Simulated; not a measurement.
Relaxed candidate structures of Fe₂O₃:

A. Pm-3m (No. 221), cP5; a = b = c = 3.640 Å, α = β = γ = 90.00°; Fe 1a (0.000, 0.000, 0.000); Fe 1b (0.500, 0.500, 0.500); O 3c (0.000, 0.500, 0.500); ferromagnetic

B. R-3c, hexagonal axes (No. 167), hR10, corundum type; a = b = 4.6989 Å, c = 13.1923 Å, α = β = 90.00°, γ = 120.00°; Fe 12c (0.000, 0.000, 0.155); O 18e (0.314, 0.314, 0.750); ferromagnetic

C. R32, hexagonal axes (No. 155), hR5; a = b = 4.553 Å, c = 7.442 Å, α = β = 90.00°, γ = 120.00°; O 9e (0.316, 0.316, 0.500); Fe 6c (0.000, 0.000, 0.317); ferromagnetic

Question: Order them by energy per atom (lowest first) at the level PBEsol (plane waves to 420 eV, PAW, scalar-relativistic).

Answer: B (reference, the lowest of the structures calculated here), C (+0.30 eV/atom), A (+0.63 eV/atom)

2 runs with a doubtful electronic state, a coarser numerical grid, an end not at rest or a source that can't be used are left out. 2 generated cells of layers, chains or molecules, poorly bound without dispersion, are left out. Each run could gain symmetry but not lose that of its start, so entries can be saddle points. From databases, or of a type measured for this composition: R-3c, hR10, corundum type, ferromagnetic; the others are generated cells (placed on structure types, drawn at random, substituted or restacked) that were not matched to a known phase here. Each structure is listed in the lowest spin state found for it. Energies are at zero temperature and pressure, without zero-point motion. The runs use different k-meshes, so differences are rounded accordingly. Spin states reached: ferromagnetic; spin orders were not searched systematically. B is in a low-spin state here (about 0.85 μB per Fe), which makes its cell too small. Real Fe2O3 is a high-spin antiferromagnetic insulator, so the energies relative to B don't hold for its true ground state. No Hubbard U is applied. A magnetic insulating state can be missed without it.
